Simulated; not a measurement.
NbIr (L1₀ or tetragonal B2, P4/mmm) under volume change, the unnamed program at the PBEsol level (PAW), shape and atoms relaxed at each volume.

```csv
V (Å³/atom),E − E(relaxed) (meV/atom),P (GPa)
14.158,130.8,32.55
14.624,?,?
15.091,?,?
15.558,0.0,0.00
16.024,11.7,-7.79
16.491,44.2,-14.39
16.958,94.5,-19.97
```

Problem. Some entries are withheld; supply them.

Solution. 
- 15.091, E − E(relaxed) (meV/atom): 13.0
- 15.091, P (GPa): 9.15
- 14.624, E − E(relaxed) (meV/atom): 54.9
- 14.624, P (GPa): 19.91

Problem. What does a third-order Birch–Murnaghan fit give for V₀, B₀ and B′?

Solution. V₀ = 15.56 Å³/atom, B₀ = 280 GPa, B′ = 4.4.

The workflow started from an entry of the Crystallography Open Database (COD). Whether it is the stable phase at ambient conditions was not checked. Symmetry was held in the PBEsol relaxation; of distortions, only those at the zone centre were tested. No spin polarisation was allowed. Scalar-relativistic: spin–orbit coupling is off unless named, which matters more the heavier the elements.

Potentials: the later of the program's two PAW sets.
